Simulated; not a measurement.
# How the vibrations of Ni2H change with volume

The calculation used DFT LDA, scalar-relativistic, plane waves, PAW. Settings: 420 eV plane-wave cutoff, Γ-centred 18×18×10 mesh, Fermi-Dirac smearing of 0.15 eV. No spin polarisation. Phonons by linear response, acoustic sum rule imposed.

The cell, relaxed at this level:
```yaml
crystal:
  lattice:
    - [2.49090, 0.00000, 0.00000]
    - [-1.24545, 2.15718, 0.00000]
    - [0.00000, 0.00000, 4.11770]
  atoms:
    - { symbol: Ni, position: [0.33333, 0.66667, 0.25955] }
    - { symbol: Ni, position: [0.66667, 0.33333, 0.74045] }
    - { symbol: H, position: [0.00000, 0.00000, 0.00000] }
```

In a metal, frequencies depend on the k mesh and the smearing, soft modes most. Spin polarisation was left out, and a magnetic state may lie lower.

Cells at 0.98 and 1.02 times the equilibrium volume were relaxed in shape and atoms as far as symmetry leaves them free; γ = −d ln ν / d ln V, modes matched by rank.

Problem. Give the optical frequencies at Γ (cm⁻¹) at the three volumes and the mode Grüneisen parameters.

Solution.
| 0.98 V | V | 1.02 V | γ | degeneracy |
| --- | --- | --- | --- | --- |
| 147 | 142 | 137 | 1.88 | 2 |
| 320 | 306 | 292 | 2.23 | 1 |
| 820 | 785 | 751 | 2.20 | 2 |
| 847 | 806 | 765 | 2.53 | 1 |

Problem. What pressures hold the two strained cells, and what bulk modulus follows?

Solution. 5.16 GPa at 0.98 V and -4.59 GPa at 1.02 V, so B = −dP/d ln V ≈ 244 GPa.

Wall-clock times, where recorded: LDA fixed-volume relaxation (2 runs, 3 atoms), 21 to 23 s each; LDA cell relaxation (3 atoms), 59 s; LDA phonon run (3 runs), 2.1 to 4 min each. They ran on one thread of Arm Neoverse V2 or Intel Xeon 6975P-C (Granite Rapids). Each time covers all that its run computed. The hosts were shared with other jobs. The program was a development build.
